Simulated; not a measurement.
Cells of V relaxed with PBEsol (plane waves to 420 eV, PAW, scalar-relativistic), each with a space-group label. One label is wrong.

**A**, labelled P6₃/mmc (No. 194)
```
CELL_PARAMETERS angstrom
      2.57421     0.00000     0.00000
     -1.28710     2.22933     0.00000
      0.00000     0.00000     4.64045
ATOMIC_POSITIONS crystal
  V  0.33333 0.66667 0.75000
  V  0.66667 0.33333 0.25000
```

**B**, labelled Im-3m (No. 229)
```yaml
crystal:
  lattice:
    - [-1.47934, 1.47934, 1.47934]
    - [1.47934, -1.47934, 1.47934]
    - [1.47934, 1.47934, -1.47934]
  atoms:
    - { symbol: V, position: [0.00000, 0.00000, 0.00000] }
```

**C**, labelled Fd-3m (No. 227)
```
CELL_PARAMETERS angstrom
     -2.28804     2.28804     1.28028
      2.28804    -2.28804     1.28028
      2.28804     2.28804    -1.28028
ATOMIC_POSITIONS crystal
  V  0.75000 0.25000 0.50000
  V  0.00000 0.00000 0.00000
```

Problem. Which label is wrong, and what should it be (tolerance 0.01 Å)?

Solution. C: its symmetry is I4₁/amd, origin choice 1 (No. 141), tI4; a = b = 4.5761 Å, c = 2.5606 Å, α = β = γ = 90.00°.

Each run could gain symmetry but not lose that of its start, so entries can be saddle points. From databases, or of a type measured for this composition: Im-3m, cI2, bcc (W type), non-magnetic; the others are generated cells (placed on structure types, drawn at random, substituted or restacked) that were not matched to a known phase here.

All three cells are non-magnetic (they ran without spin or lost their moments); spin orders were not searched systematically.
